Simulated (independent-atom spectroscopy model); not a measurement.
SrAl₂H₂: photoelectron survey

Material: SrAl₂H₂, density 2.847 g/cm³ (from a cell in the Crystallography Open Database). Simulated survey. Each area is atoms × Dirac-Hartree-Slater cross section × dipole angular factor (unpolarised light) × TPP-2M mean free path, with flat transmission and tabulated elemental binding energies, so there are no chemical shifts. The TPP-2M gap parameter is set to 0, which shortens the paths if the solid is an insulator. Listed are full shells bound by more than 14 eV, with kinetic energy above 150 eV and area above 1 % of the strongest (a doublet is listed only if both partners pass the cuts on binding and kinetic energy, and then whole if its stronger partner passes 1 %); Auger lines and the 2s levels of N, O and F are left out, and shallow levels are bands in real solids.

Conditions: photon energy 1253.6 eV, 54.7° between source and analyser.

Peaks as binding energy (eV) (assignment, relative intensity): 20.1 (Sr 4p3/2, 13.9), 21.6 (Sr 4p1/2, 7.2), 38.9 (Sr 4s, 7.5), 72.6 (Al 2p, 34.5), 117.8 (Al 2s, 40.2), 134.2 (Sr 3d5/2, 90.2), 136.0 (Sr 3d3/2, 61.8), 270.0 (Sr 3p3/2, 100.0), 280.3 (Sr 3p1/2, 50.6), 358.7 (Sr 3s, 38.0).

Question: How do the shares of the listed intensity compare with the atomic fractions?

Answer: Sr: 83.2 % of the intensity, 20.0 % of the atoms; Al: 16.8 % of the intensity, 40.0 % of the atoms. Subshell cross sections and mean free paths differ from peak to peak. No peak is listed for H (not excited, outside the range or under the cut).
